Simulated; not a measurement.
Given:

HfO2:
Space group P-3m1 (No. 164); a = b = 3.230 Å, c = 4.678 Å, α = β = 90.00°, γ = 120.00°

| atom | site | symmetry | x | y | z |
|---|---|---|---|---|---|
| Hf | 1a | -3m. | 0.0000 | 0.0000 | 0.0000 |
| O | 2d | 3m. | 0.3333 | 0.6667 | 0.2050 |

This is the r²SCAN+D4-relaxed structure.

### Question
All from the unnamed program at the r²SCAN+D4 level (PAW), unless another level is named. Predict the Bader charges.

### Answer
Hf +2.69, O -1.35 e.

A made-up cell: these elements were put on the sites of a structure type; neither database checked (COD, Materials Project) lists it. It is not the phase usual at ambient conditions (space group No. 14). Symmetry was held in the r²SCAN+D4 relaxation; its stability against distortions is not shown here. No spin polarisation was allowed. Spin–orbit coupling is left out wherever it is not named.

Potentials: the earlier of the program's two PAW sets. The files were generated under PBE; for other functionals the program regenerates the frozen cores, and for LDA and PBEsol the local potential too.
